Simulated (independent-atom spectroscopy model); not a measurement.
**Ion backscattering of LaPrAl₆**

Material: LaPrAl₆, density 4.171 g/cm³ (from a DFT-relaxed cell). Simulated ion backscattering from a thin film (Rutherford cross sections with L'Ecuyer screening, mean atomic weights, no energy loss or resonances); ideal resolution, and atoms about as light as the ion give no peak.

Conditions: 2 MeV ⁴He ions, scattering angle 170°.

| energy (keV) | assignment | relative intensity | kinematic factor | cross section (b/sr) |
| --- | --- | --- | --- | --- |
| 1105 | Al | 28.2 | 0.5525 | 0.212 |
| 1784 | La | 93.4 | 0.8919 | 4.22 |
| 1787 | Pr | 100.0 | 0.8933 | 4.52 |

Question: How do the shares of the listed intensity compare with the atomic fractions?

Answer: Pr: 45.1 % of the intensity, 12.5 % of the atoms; La: 42.1 % of the intensity, 12.5 % of the atoms; Al: 12.7 % of the intensity, 75.0 % of the atoms. The Rutherford cross section grows roughly as Z².
